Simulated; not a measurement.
One stationary structure of Y. Calculation: r2SCAN (plane waves to 500 eV, PAW, scalar-relativistic).

```xyz
2
Lattice="3.6831 0.0000 0.0000 -1.8415 3.1896 0.0000 0.0000 0.0000 5.6969" Properties=species:S:1:pos:R:3 pbc="T T T"
Y      1.8415     1.0632     1.4242
Y      0.0000     2.1264     4.2727
```

Q: Determine the symmetry and give the standard cell with its independent sites.

A: Space group P6₃/mmc (No. 194); a = 3.6831 Å, b = 3.6831 Å, c = 5.6969 Å, α = 90.00°, β = 90.00°, γ = 120.00°

```tsv
atom	site	symmetry	x	y	z
Y	2d	-6m2	0.6667	0.3333	0.2500
```

This is the hcp (Mg type).

Q: Give the shortest distances between elements (the closest pairs, up to four, under 3.6 Å).

A: Y–Y 3.55 Å.

The volume per atom comes out as 33.46 Å³, the density comes out as 4.41 g/cm³ and the band gap is no gap (metallic). The density of states at the Fermi level is about 1.8 states/eV/atom (0.05 eV Fermi–Dirac broadening, 15×15×8 k-mesh).

The run was done without spin polarisation, so magnetic order was not tested.

The run could not lose the symmetry of its start.
